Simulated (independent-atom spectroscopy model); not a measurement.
Simulated for a thin foil from relativistic binary-encounter-Bethe cross sections with tabulated yields, Coster-Kronig feeding and branching; no absorption or detector response. Only a fixed set of main lines is modelled (Kα, Kβ; from Sc Lℓ, Lη, Lα, Lβ1-4,6,15, Lγ1-3; from Gd Mα and Mβ, which are rough), and Siegbahn partners within 80 eV are merged at their weighted mean. Lines under 0.5 % are left out. Conditions: 300 keV beam, spectrum up to 10 keV.

Problem. Every element of the compound shows at least one peak. Which elements are present, and in what ratio?

```
energy (keV)  relative intensity
       1.041                12.1
       2.622               100.0
       2.816                 8.1
       3.795                 1.3
       4.285                32.7
       4.289                0.66
       4.620                14.7
       4.690                 5.8
       4.838                16.8
       4.935                 5.0
       5.263                 7.4
       5.276                 1.1
       5.281                 2.3
       5.363                 1.7
       5.549                 1.3
       5.613                 2.7
       6.054                 1.2
       6.335                0.67
```

In this model the signal per atom, relative to the largest, is 0.721 for the peak at 1.041, 0.993 for the peak at 2.622, 0.975 for the peak at 4.285, 1.00 for the peak at 4.838.

Solution. Cs₂NaCeCl₆. Assignments: 1.041 Na Kα1,2, 2.622 Cl Kα1,2, 2.816 Cl Kβ1,3, 3.795 Cs Lℓ, 4.285 Cs Lα1,2, 4.289 Ce Lℓ, 4.620 Cs Lβ1, 4.690 Cs Lβ3,4, 4.838 Ce Lα1,2, 4.935 Cs Lβ2,15, 5.263 Ce Lβ1, 5.276 Ce Lβ4, 5.281 Cs Lγ1, 5.363 Ce Lβ3, 5.549 Cs Lγ2,3, 5.613 Ce Lβ2,15, 6.054 Ce Lγ1, 6.335 Ce Lγ2,3. Intensity over signal per atom gives Na 12.1/0.721 ≈ 17, Cl 100.0/0.993 ≈ 100, Cs 32.7/0.975 ≈ 34, Ce 16.8/1.00 ≈ 17, in the ratio 1 : 6 : 2 : 1.
